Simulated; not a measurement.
YN (NiAs type, space group No. 194), r²SCAN in a plane-wave PAW code, all energies at zero smearing, with the estimated change up to a 700 eV cutoff added, with one set of potentials and settings (totals compare only within such a set). Cell of 4 atoms (2 Y, 2 N): -8495.525 eV.

| element | reference phase | E (eV/atom) |
|---|---|---|
| Y | P6_3/mmc, 2 atoms in the cell | -3859.7073 |
| N | Pa-3, 8 atoms in the cell | -384.8315 |

Formation energy per atom, worked out: (-8495.525 − 2×(-3859.7073) − 2×(-384.8315))/4 = -1.612 eV/atom (-156 kJ per mol of atoms), at 0 K, without zero-point energy or fitted corrections.

The cell is a constructed one: a structure type filled with these elements; the Crystallography Open Database copy checked does not list it. COD files the formula under space group No. 225, so this cell is another polymorph or a model. Its standing as an ambient phase is unchecked. The r²SCAN relaxation kept the symmetry of its start; its stability against distortions is not shown here. No spin polarisation was allowed. The volume moved by -27 % from the start of the relaxation. The references are the lowest solids computed at this level, not always the standard phases (solids in place of the gases).

Potentials: the later of the program's two PAW sets.
